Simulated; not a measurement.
An input:

Input:
```yaml
crystal:
  lattice:
    - [2.6998027364, 0.0, 0.0]
    - [-1.3499013682, 2.3380977549, 0.0]
    - [0.0, 0.0, 4.259460982]
  atoms:
    - { symbol: Ru, position: [0.3333333333, 0.6666666667, 0.75] }
    - { symbol: Ru, position: [0.6666666667, 0.3333333333, 0.25] }
kpoints:
  mp_grid: { grid: [17, 17, 10] }
  band_path:
    path:
      - [[0.0, 0.0, 0.0], [0.5, 0.0, 0.0], [0.3333333333, 0.3333333333, 0.0], [0.0, 0.0, 0.0], [0.0, 0.0, 0.5], [0.5, 0.0, 0.5], [0.3333333333, 0.3333333333, 0.5], [0.0, 0.0, 0.5]]  # Γ-M-K-Γ-A-L-H-A
      - [[0.5, 0.0, 0.5], [0.5, 0.0, 0.0]]  # L-M
      - [[0.3333333333, 0.3333333333, 0.5], [0.3333333333, 0.3333333333, 0.0]]  # H-K
    npoints: 12
hamiltonian:
  xc: r2scan
  dispersion: d4
  pseudopotentials: { paw: { folder: ./paw }, kind: paw }
scf:
  n_extra_bands: 8
  convergence: { dr2_threshold: 0.0000000001 }
  occupations: { method: gaussian, width: 0.1 }
checkpoint: { write: metal.run }
output:
  forces: true
  stress: true
  eigenvalues: true
  cutoff_correction: 700 eV
  dos:
    e_range: [-15.0, 12.0]
    de: 0.05
    nscf_kmesh: { grid: [26, 26, 15] }
    projected: { site_lists: { cell: [Ru] } }
```

How many symmetry operations and irreducible k-points will the run report?

24 operations, 198 of 2890 k-points.

With a cutoff of 500 eV, how many plane waves at Γ?

687.

It took very roughly 30 core-seconds on shared server cores.

Space group P6_3/mmc (hcp (Mg type)). The r²SCAN+D4 relaxation kept the symmetry of its start. The run is not spin-polarised. The pairwise dispersion correction was not fitted to metals.

Potentials: the earlier of the program's two PAW sets. The files were generated under PBE; for other functionals the program regenerates the frozen cores, and for LDA and PBEsol the local potential too.

The program is a plane-wave DFT code.
